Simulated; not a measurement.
Input file for the program:

Input:
```yaml
crystal:
  lattice:
    - [4.0606619753, 0.0, 0.0]
    - [-2.0303309876, 3.5166364268, 0.0]
    - [0.0, 0.0, 41.0]
  periodic: [true, true, false]
  atoms:
    - { symbol: Ge, position: [0.6666666667, 0.3333333333, 0.4524185551] }
    - { symbol: Ge, position: [0.0, 0.0, 0.4701262185] }
    - { symbol: Ge, position: [0.0, 0.0, 0.5298737815] }
    - { symbol: Ge, position: [0.3333333333, 0.6666666667, 0.5475814449] }
    - { symbol: F, position: [0.6666666667, 0.3333333333, 0.4100870838] }
    - { symbol: F, position: [0.3333333333, 0.6666666667, 0.5899129162] }
kpoints:
  mp_grid: { grid: [12, 12, 1] }
hamiltonian:
  xc: r2scan
  dispersion: d4
  pseudopotentials: { kind: paw }
scf:
  occupations: { method: gaussian, width: 0.01 }
relax:
  f_tol: 0.002
  max_steps: 80
  cell: { stress_2d_tol: 0.01 }
output:
  eigenvalues: true
```

Output (shortened):

```
Pseudopotential: Ge, paw, valence charge 14
Pseudopotential: F, paw, valence charge 7
Functional definition: r2SCAN
Crystal: 6 atoms, lattice volume = 585.475 Å³
Basis set: ecut = 500 eV, 14963 PW (Γ), exchange–correlation on 120×120×1200 points (64 copies of the dense FFT grid, shifted against one another)
Bands: 42, of which v1, the nominal top of the filled ones, is band 35 counted from 1 (34 counted from 0)
Symmetry: 12 space group operations
Space group: P-3m1 (ITA 164), of the structure as read, at distance tolerance 8.4e-5 Å
k-points: 19 of 144
SCF iter   1: F=—  HF=-18831.280388 eV  |F-HF|=—  |Δ(HF+E_count)|=         —  Δρ=3.69e-3  dr2=5.31e-2  dr2_τ=1.01e-1  ethr=1.77e-3  ⟨swp⟩=12.1  Hψ=4449  notcnv=0
preconditioner: auto → Resta (q_TF=auto, 1.915 Å⁻¹)
SCF iter   2: F=—  HF=-18831.329697 eV  |F-HF|=—  |Δ(HF+E_count)|=   4.93e-2  Δρ=1.75e-3  dr2=6.74e-3  dr2_τ=1.17e-3  ethr=7.58e-5  ⟨swp⟩=4.1  Hψ=2112  notcnv=0  defer=40
SCF iter   3: F=—  HF=-18831.331188 eV  |F-HF|=—  |Δ(HF+E_count)|=   1.49e-3  Δρ=7.63e-4  dr2=2.77e-3  dr2_τ=1.52e-4  ethr=9.62e-6  ⟨swp⟩=4.0  Hψ=1710  notcnv=0  defer=40
SCF iter   4: F=—  HF=-18831.331804 eV  |F-HF|=—  |Δ(HF+E_count)|=   6.17e-4  Δρ=4.61e-4  dr2=7.35e-4  dr2_τ=4.78e-5  ethr=3.96e-6  ⟨swp⟩=3.4  Hψ=1502  notcnv=0  defer=40
SCF iter   5: F=—  HF=-18831.331959 eV  |F-HF|=—  |Δ(HF+E_count)|=   1.54e-4  Δρ=1.55e-4  dr2=8.11e-5  dr2_τ=4.68e-6  ethr=1.05e-6  ⟨swp⟩=3.1  Hψ=1539  notcnv=0  defer=40
SCF iter   6: F=—  HF=-18831.332040 eV  |F-HF|=—  |Δ(HF+E_count)|=   8.18e-5  Δρ=2.40e-5  dr2=4.57e-6  dr2_τ=1.73e-7  ethr=1.16e-7  ⟨swp⟩=2.3  Hψ=1456  notcnv=0  defer=40
SCF iter   7: F=—  HF=-18831.332042 eV  |F-HF|=—  |Δ(HF+E_count)|=   1.20e-6  Δρ=5.89e-6  dr2=1.03e-7  dr2_τ=1.15e-8  ethr=6.53e-9  ⟨swp⟩=3.3  Hψ=1562  notcnv=0  defer=40
SCF iter   8: F=-18831.332042 eV  HF=-18831.332042 eV  |F-HF|=2.25e-8  |Δ(HF+E_count)|=   1.63e-7  Δρ=1.83e-6  dr2=1.31e-8  dr2_τ=1.43e-9  ethr=1.43e-10  ⟨swp⟩=16.7  Hψ=4360  notcnv=0
SCF 1 converged in 8 iterations: F = -18831.332042 eV  dr2 = 1.31e-8
relax step   1: F+E_penalty+E_count = -18831.33204185 eV  Δ(F+E_penalty+E_count) = +0.000e0 eV  max|allowed force component| = 3.388e-3 eV/Å  Δτ_max = 0.0000 Å  P = +0.035 N/m  Ω = 585.475 Å³  fix = [c, alpha, beta]  reactions: c +0.000 N/m  (8 SCF iters, dr2 …
Crystal: 6 atoms, lattice volume = 585.679 Å³
iter 1 solved again at ethr=7.74e-10 eV; its pass at ethr=3.10e-3 eV (dr2=5.42e-7 eV) is discarded
SCF iter   1: F=—  HF=-18831.332025 eV  |F-HF|=—  |Δ(HF+E_count)|=         —  Δρ=9.45e-6  dr2=4.81e-7  dr2_τ=2.36e-6  ethr=7.74e-10  ⟨swp⟩=4.0  Hψ=5068  notcnv=0
preconditioner: auto → Resta (q_TF=auto, 1.915 Å⁻¹)
SCF iter   2: F=—  HF=-18831.332031 eV  |F-HF|=—  |Δ(HF+E_count)|=   6.39e-6  Δρ=5.77e-6  dr2=1.83e-7  dr2_τ=4.08e-9  ethr=6.88e-10  ⟨swp⟩=2.6  Hψ=1518  notcnv=0
SCF iter   3: F=—  HF=-18831.332031 eV  |F-HF|=—  |Δ(HF+E_count)|=   3.92e-8  Δρ=4.91e-6  dr2=9.49e-8  dr2_τ=7.38e-9  ethr=2.61e-10  ⟨swp⟩=3.0  Hψ=1612  notcnv=0
SCF iter   4: F=—  HF=-18831.332031 eV  |F-HF|=—  |Δ(HF+E_count)|=   9.84e-9  Δρ=1.00e-6  dr2=1.55e-8  dr2_τ=3.98e-10  ethr=1.36e-10  ⟨swp⟩=2.8  Hψ=1152  notcnv=0
SCF iter   5: F=—  HF=-18831.332031 eV  |F-HF|=—  |Δ(HF+E_count)|=   2.76e-9  Δρ=6.04e-7  dr2=1.96e-9  dr2_τ=1.11e-10  ethr=2.22e-11  ⟨swp⟩=3.4  Hψ=1392  notcnv=0
SCF iter   6: F=-18831.332031 eV  HF=-18831.332031 eV  |F-HF|=2.76e-10  |Δ(HF+E_count)|=  9.09e-11  Δρ=1.30e-7  dr2=5.83e-11  dr2_τ=4.33e-12  ethr=1.49e-12  ⟨swp⟩=7.7  Hψ=3702  notcnv=0
SCF 2 converged in 6 iterations: F = -18831.332031 eV  dr2 = 5.83e-11
relax step   2: F+E_penalty+E_count = -18831.33203124 eV  Δ(F+E_penalty+E_count) = +1.060e-5 eV  max|allowed force component| = 8.607e-4 eV/Å  Δτ_max = 0.0001 Å  P = +0.013 N/m  Ω = 585.679 Å³  energy of the carried Pulay correction = -1.830e-5 eV  fix = [c, …
Crystal: 6 atoms, lattice volume = 585.798 Å³
Basis set: ecut = 500 eV, 14987 PW (Γ), exchange–correlation on 120×120×1200 points (64 copies of the dense FFT grid, shifted against one another)
iter 1 solved again at ethr=3.91e-10 eV; its pass at ethr=3.10e-3 eV (dr2=2.74e-7 eV) is discarded
SCF iter   1: F=—  HF=-18831.332020 eV  |F-HF|=—  |Δ(HF+E_count)|=         —  Δρ=8.80e-6  dr2=2.19e-7  dr2_τ=1.89e-6  ethr=3.91e-10  ⟨swp⟩=4.3  Hψ=5102  notcnv=0
preconditioner: auto → Resta (q_TF=auto, 1.915 Å⁻¹)
SCF iter   2: F=—  HF=-18831.332022 eV  |F-HF|=—  |Δ(HF+E_count)|=   2.10e-6  Δρ=4.87e-6  dr2=7.82e-8  dr2_τ=4.21e-9  ethr=3.13e-10  ⟨swp⟩=2.1  Hψ=1465  notcnv=0
SCF iter   3: F=—  HF=-18831.332022 eV  |F-HF|=—  |Δ(HF+E_count)|=   4.54e-8  Δρ=3.80e-6  dr2=1.15e-7  dr2_τ=4.52e-9  ethr=1.12e-10  ⟨swp⟩=3.8  Hψ=1828  notcnv=0
SCF iter   4: F=—  HF=-18831.332022 eV  |F-HF|=—  |Δ(HF+E_count)|=   2.07e-8  Δρ=5.49e-7  dr2=1.15e-9  dr2_τ=1.70e-10  ethr=1.12e-10  ⟨swp⟩=2.4  Hψ=1026  notcnv=0
SCF iter   5: F=—  HF=-18831.332022 eV  |F-HF|=—  |Δ(HF+E_count)|=  3.35e-10  Δρ=2.79e-7  dr2=3.49e-10  dr2_τ=1.68e-11  ethr=1.65e-12  ⟨swp⟩=3.2  Hψ=1753  notcnv=0
SCF iter   6: F=-18831.332022 eV  HF=-18831.332022 eV  |F-HF|=1.82e-11  |Δ(HF+E_count)|=  5.09e-11  Δρ=9.47e-8  dr2=3.45e-11  dr2_τ=2.75e-12  ethr=1.00e-12  ⟨swp⟩=8.2  Hψ=3804  notcnv=0
SCF 3 converged in 6 iterations: F = -18831.332022 eV  dr2 = 3.45e-11
relax step   3: F+E_penalty+E_count = -18831.33202171 eV  Δ(F+E_penalty+E_count) = +9.538e-6 eV  max|allowed force component| = 5.512e-4 eV/Å  Δτ_max = 0.0001 Å  P =  0.000 N/m  Ω = 585.798 Å³  energy of the carried Pulay correction = -2.896e-5 eV  fix = [c, …
Crystal: 6 atoms, lattice volume = 585.798 Å³
iter 1 solved again at ethr=5.39e-7 eV; its pass at ethr=3.10e-3 eV (dr2=3.77e-4 eV) is discarded
SCF iter   1: F=—  HF=-18831.331832 eV  |F-HF|=—  |Δ(HF+E_count)|=         —  Δρ=9.57e-6  dr2=1.73e-8  dr2_τ=1.02e-9  ethr=5.39e-7  ⟨swp⟩=5.4  Hψ=7643  notcnv=0
preconditioner: auto → Resta (q_TF=auto, 1.915 Å⁻¹)
SCF iter   2: F=—  HF=-18831.332011 eV  |F-HF|=—  |Δ(HF+E_count)|=   1.79e-4  Δρ=4.87e-6  dr2=9.29e-9  dr2_τ=4.97e-8  ethr=2.48e-11  ⟨swp⟩=5.9  Hψ=2853  notcnv=0
SCF iter   3: F=—  HF=-18831.332026 eV  |F-HF|=—  |Δ(HF+E_count)|=   1.53e-5  Δρ=3.34e-6  dr2=1.95e-9  dr2_τ=1.22e-8  ethr=1.33e-11  ⟨swp⟩=3.2  Hψ=1663  notcnv=0
SCF iter   4: F=—  HF=-18831.332051 eV  |F-HF|=—  |Δ(HF+E_count)|=   2.52e-5  Δρ=5.73e-7  dr2=7.20e-10  dr2_τ=2.90e-10  ethr=2.79e-12  ⟨swp⟩=4.0  Hψ=1920  notcnv=0
SCF iter   5: F=—  HF=-18831.332052 eV  |F-HF|=—  |Δ(HF+E_count)|=   9.43e-7  Δρ=2.01e-7  dr2=2.58e-10  dr2_τ=1.51e-11  ethr=1.03e-12  ⟨swp⟩=3.3  Hψ=1701  notcnv=0
SCF iter   6: F=—  HF=-18831.332052 eV  |F-HF|=—  |Δ(HF+E_count)|=   2.49e-8  Δρ=5.97e-8  dr2=2.96e-11  dr2_τ=2.06e-12  ethr=3.68e-13 (applied; sched 1.00e-12)  ⟨swp⟩=3.0  Hψ=1254  notcnv=0
SCF iter   7: F=—  HF=-18831.332052 eV  |F-HF|=—  |Δ(HF+E_count)|=   9.18e-9  Δρ=2.10e-8  dr2=2.92e-12  dr2_τ=1.56e-13  ethr=4.23e-14 (applied; sched 1.00e-12)  ⟨swp⟩=3.9  Hψ=1718  notcnv=0
SCF iter   8: F=-18831.332052 eV  HF=-18831.332052 eV  |F-HF|=2.54e-9  |Δ(HF+E_count)|=   1.08e-9  Δρ=6.17e-9  dr2=2.11e-13  dr2_τ=1.45e-14  ethr=1.00e-12  ⟨swp⟩=8.8  Hψ=4317  notcnv=0
SCF 4 converged in 8 iterations: F = -18831.332052 eV  dr2 = 2.11e-13
relax step   4: F+E_penalty+E_count = -18831.33205224 eV  Δ(F+E_penalty+E_count) = -3.053e-5 eV  max|allowed force component| = 5.494e-4 eV/Å  Δτ_max = 0.0000 Å  P =  0.000 N/m  Ω = 585.798 Å³  fix = [c, alpha, beta]  reactions: c  0.000 N/m  stress off …
basis re-selected at this cell: Δ(F+E_penalty+E_count) = -3.053e-5 eV, ΔP = +0.000 N/m vs the last step
the relaxation is at rest under the 12 symmetry operations that the run kept from its start: a minimum is not shown …
SCF converged after 8 iterations
Free energy (F): -18831.332052 eV
Harris-Foulkes:  -18831.332052 eV  (|F-HF|=2.54e-9)
Internal energy: -18831.332052 eV  (E = F + TS)
E sigma→0 (E₀):  -18831.332052 eV
Fermi energy:    -6.998019 eV
--- Per-component energies (eV) ---
  E_band       = -1752.327818
  E_kinetic    = 857.794455
  E_local      = -249872.760368  (includes V_loc(G=0)·N_el)
  E_nonlocal   = 1827.976533
  E_hartree    = 123673.677920
  E_xc         = -432.758251
  E_vxc        = -502.226500  (∫ρ·V_xc dr)
  E_paw        = -8544.083674  (= ΣΔE_a)
  E_vpaw       = -1443.766726  (= ΣTr[D̂ρ^β])
  E_aug_tail   = 0.002139  (compensation charges beyond the density's cutoff)
  E_vtau       = 33.296697  (kinetic-family band-sum trace: ∫τ·v_τ [+ j·A + Jᵃ·Aᵃ] dr)
  E_ewald      = 113663.566433
  E_disp       = -0.341392  (pairwise vdW)
  E_core_change = -4.405846  (= ΣΔE_core)
  E_smearing   =  0.000000  (= −TS)
  E_closure    = 0.000000  (closes the sum)
  Σ components = -18831.332052   (vs F -18831.332052, Δ=0.00e0)
  [band-id]    e_kinetic+e_local+e_nonlocal+2·e_hartree+e_vxc+e_vpaw+e_augmentation_tail+e_vtau = -1752.327930   (vs E_band -1752.327818, Δ=-1.11e-4)
--- Forces (eV/Å), atoms counted from 1 ---
  atom   1  Ge     0.00000000     0.00000000     0.00027132
  atom   2  Ge     0.00000000     0.00000000     0.00054941
  atom   3  Ge     0.00000000     0.00000000    -0.00054941
  atom   4  Ge     0.00000000     0.00000000    -0.00027132
  atom   5  F      0.00000000     0.00000000    -0.00010309
  atom   6  F      0.00000000     0.00000000     0.00010309
  max |Σ_I F_I| component: 9.25e-18 eV/Å
--- 2D stress c σ (N/m, compression-positive) ---
       -0.000264       0.000000       0.000000
        0.000000      -0.000264       0.000000
        0.000000       0.000000       0.000000
  P = ½ c Tr σ = -0.0003 N/m
--- Band table (eV; the first three rows and the last of 19) ---
  k-point 0: bands = ["-33.4921", "-33.4918", "-32.6465", "-32.6465", "-32.6462", "-32.6462", "-32.6064", "-32.6064", "-32.6048", "-32.6048", "-32.3190", "-32.1950", "-32.1950", "-32.1645", "-32.1645", "-32.1534", "-32.1534", "-32.1027", "-32.1027", …
  k-point 1: bands = ["-33.4920", "-33.4916", "-32.6482", "-32.6475", "-32.6473", "-32.6463", "-32.6053", "-32.6048", "-32.6037", "-32.6033", "-32.3174", "-32.1985", "-32.1970", "-32.1650", "-32.1617", "-32.1546", "-32.1525", "-32.1046", "-32.1029", …
  k-point 2: bands = ["-33.4916", "-33.4913", "-32.6516", "-32.6502", "-32.6490", "-32.6468", "-32.6029", "-32.6014", "-32.6013", "-32.5998", "-32.3129", "-32.2071", "-32.2012", "-32.1671", "-32.1576", "-32.1557", "-32.1494", "-32.1093", "-32.1035", …
  k-point 18: bands = ["-33.4899", "-33.4899", "-32.6746", "-32.6746", "-32.6404", "-32.6313", "-32.5934", "-32.5934", "-32.5886", "-32.5882", "-32.2847", "-32.2289", "-32.2289", "-32.1902", "-32.1902", "-32.1305", "-32.1305", "-32.1089", "-32.1089", …
--- Relaxed structure (3 steps of the walk, 3 accepted, 1 SCFs on fresh bases) ---
  F+E_penalty+E_count = -18831.33205224 eV   max|allowed force component| = 5.494e-4 eV/Å   (the final SCF, on the basis selected at the relaxed cell)
  cell:  # Å, volume = 585.7981 Å³
    - [4.061783273147473, -2.887536523225908e-11, 4.331747997337104e-84]
    - [-2.0308916365487297, 3.5176074992268567, -1.1522036512214056e-83]
    - [4.373712191947016e-83, -1.0908226398769259e-82, 41.0]
  atoms:
    - { symbol: Ge, position: [0.6666666666666666, 0.33333333333333337, 0.45241831044062003] }
    - { symbol: Ge, position: [0.0, 0.0, 0.4701263962472746] }
    - { symbol: Ge, position: [0.0, 0.0, 0.5298736037527254] }
    - { symbol: Ge, position: [0.33333333333333337, 0.6666666666666667, 0.5475816895593801] }
    - { symbol: F, position: [0.6666666666666666, 0.33333333333333337, 0.4100853581177254] }
    - { symbol: F, position: [0.33333333333333337, 0.6666666666666667, 0.5899146418822745] }
```

Cost: roughly 4 core-minutes on shared cores.

The layer was typed in or built on a layer type; whether it exists free-standing was not checked. The cell was relaxed with r²SCAN+D4 under the symmetry of its start; whether a distortion lowers the energy is not shown. Spin–orbit coupling is left out wherever it is not named.

Potentials: the later of the program's two PAW sets.

The program is a plane-wave DFT code.
